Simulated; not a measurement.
input.yaml:

```yaml
crystal:
  lattice:
    - [5.7550197614, 0.0, 0.0]
    - [0.0, 5.7550197614, 0.0]
    - [0.0, 0.0, 6.4537986233]
  atoms:
    - { symbol: Ac, position: [0.0, 0.5, 0.0] }
    - { symbol: Ac, position: [0.5, 0.0, 0.5] }
    - { symbol: Sb, position: [0.0, 0.0, 0.25] }
    - { symbol: Sb, position: [0.0, 0.0, 0.75] }
basis:
  ecutwfc: 600
  ecutrho_ratio: 5
kpoints:
  mp_grid: { grid: [6, 6, 6] }
hamiltonian:
  xc: r2scan
scf:
  occupations: { method: gaussian, width: 0.05 }
output:
  forces: true
  stress: true
  eigenvalues: true
  populations: true
  hubbard: { sites: [{ species: Ac, l: f }] }
  write_density: true
  write_potential: true
  elf: true
  volumetric_format: npy
```

Launched as:
```sh
dft run input.yaml --threads 2 --pin off --max-ram 3072MiB --backend cpu --events-out ev --progress --plain --runs-dir out
```

The structure was built from a prototype; whether the compound forms in it isn't claimed.

**Question.** What will the run give?

**Answer.** Pressure 0.0 GPa, gap on the mesh zero (metallic) (r²SCAN, scalar-relativistic).

The output:

```
Pseudopotentials: kind: paw
Pseudopotential: Ac, paw, valence charge 21, recommended cutoff 590 eV (normal), Ac.paw
Pseudopotential: Sb, paw, valence charge 15, recommended cutoff 500 eV (meta_gga), Sb.paw
Crystal: 4 atoms, lattice volume = 213.751 Å³
Basis set: ecut = 600 eV, 7125 PW (Γ), exchange–correlation on 216×216×240 points (64 copies of the dense FFT grid, shifted against one another)
Bands: 44, of which v1, the nominal top of the filled ones, is band 36 counted from 1 (35 counted from 0)
Symmetry: 16 space group operations
Space group: P42/mmc (ITA 131), of the structure as read, at distance tolerance 6.0e-5 Å
k-points: 40 of 216
Initial density: superposition of atomic densities (chi_scale 0.1, normalization cell, long waves kept (reshape's long-wave potential 0.00 eV rms))
Initial wavefunctions: pseudopotential atomic-orbital guess
Functional: x = r2scan, c = r2scan; τ floored in thin density (d = 2e-4 eV/Å³)
```

```
SCF iter   1: F=—  HF=-45086.218379 eV  |F-HF|=—  |Δ(HF+E_count)|=         —  Δρ=3.08e-2  dr2=3.25e0  dr2_τ=1.31e-2  ethr=3.10e-3  ⟨swp⟩=15.3  Hψ=9680  notcnv=0
SCF iter   2: F=—  HF=-45086.153567 eV  |F-HF|=—  |Δ(HF+E_count)|=   6.48e-2  Δρ=2.31e-2  dr2=2.05e0  dr2_τ=2.28e-2  ethr=3.10e-3  ⟨swp⟩=5.0  Hψ=4686  notcnv=0  defer=88
SCF iter   3: F=—  HF=-45085.588101 eV  |F-HF|=—  |Δ(HF+E_count)|=   5.65e-1  Δρ=3.65e-3  dr2=4.33e-2  dr2_τ=1.50e-3  ethr=2.85e-3  ⟨swp⟩=3.8  Hψ=3362  notcnv=0  defer=92
SCF iter   4: F=—  HF=-45085.626127 eV  |F-HF|=—  |Δ(HF+E_count)|=   3.80e-2  Δρ=1.54e-3  dr2=7.31e-3  dr2_τ=2.72e-4  ethr=6.02e-5  ⟨swp⟩=4.7  Hψ=3919  notcnv=0  defer=94
SCF iter   5: F=—  HF=-45085.626054 eV  |F-HF|=—  |Δ(HF+E_count)|=   7.30e-5  Δρ=4.52e-4  dr2=5.16e-4  dr2_τ=9.09e-6  ethr=1.02e-5  ⟨swp⟩=2.0  Hψ=2943  notcnv=0  defer=94
SCF iter   6: F=—  HF=-45085.626428 eV  |F-HF|=—  |Δ(HF+E_count)|=   3.74e-4  Δρ=1.58e-4  dr2=3.87e-5  dr2_τ=1.51e-6  ethr=7.17e-7  ⟨swp⟩=2.7  Hψ=2788  notcnv=0  defer=94
SCF iter   7: F=—  HF=-45085.626480 eV  |F-HF|=—  |Δ(HF+E_count)|=   5.20e-5  Δρ=3.14e-5  dr2=5.49e-6  dr2_τ=3.40e-8  ethr=5.37e-8  ⟨swp⟩=2.1  Hψ=3170  notcnv=0  defer=94
SCF iter   8: F=—  HF=-45085.626484 eV  |F-HF|=—  |Δ(HF+E_count)|=   3.49e-6  Δρ=1.47e-5  dr2=1.02e-6  dr2_τ=6.24e-9  ethr=7.63e-9  ⟨swp⟩=2.0  Hψ=2207  notcnv=0  defer=94
SCF iter   9: F=—  HF=-45085.626484 eV  |F-HF|=—  |Δ(HF+E_count)|=   3.52e-7  Δρ=5.29e-6  dr2=2.02e-7  dr2_τ=1.22e-9  ethr=1.42e-9  ⟨swp⟩=2.0  Hψ=2192  notcnv=0  defer=94
SCF iter  10: F=-45085.626484 eV  HF=-45085.626484 eV  |F-HF|=4.63e-9  |Δ(HF+E_count)|=  8.37e-10  Δρ=1.10e-6  dr2=2.03e-9  dr2_τ=9.13e-11  ethr=1.39e-10  ⟨swp⟩=22.9  Hψ=15996  notcnv=0
```

```
SCF 1 converged in 10 iterations: F = -45085.626484 eV  dr2 = 2.03e-9
SCF converged after 10 iterations
Free energy (F): -45085.626484 eV
E sigma→0 (E₀):  -45085.624517 eV
Entropy (-TS):   -0.003933 eV (-0.983 meV/atom)
Fermi energy:    7.424733 eV
--- Forces (eV/Å), atoms counted from 1 ---
  atom   1  Ac     0.00000000     0.00000000     0.00000000
  atom   2  Ac     0.00000000     0.00000000     0.00000000
  atom   3  Sb     0.00000000     0.00000000     0.00000000
  atom   4  Sb     0.00000000     0.00000000     0.00000000
--- Stress (GPa, compression-positive) ---
       -0.034889       0.000000       0.000000
        0.000000      -0.034889       0.000000
        0.000000       0.000000      -0.064444
  P = ⅓ Tr σ = -0.0447 GPa (-0.447 kbar)
--- Löwdin populations: 4 sites ---
  site symbol       q [e]
     0     Ac     20.7593
     1     Ac     20.7593
     2     Sb     15.1670
     3     Sb     15.1670
--- Occupation matrices: 2 shells (Löwdin-built; ε = 2.00e-2, provisional) ---
  Ac0 f_5F -      Tr n = 0.1502  λ = 0.004 0.005 0.015 0.023 0.026 0.030 0.048
  Ac1 f_5F -      Tr n = 0.1502  λ = 0.004 0.005 0.015 0.023 0.026 0.030 0.048
```

Run time: 32 s on 2 threads of Intel(R) Xeon(R) Platinum 8488C (Sapphire Rapids), with other jobs on the host, peak memory 1.8 GiB.

No spin–orbit coupling, a notable omission for heavy elements.
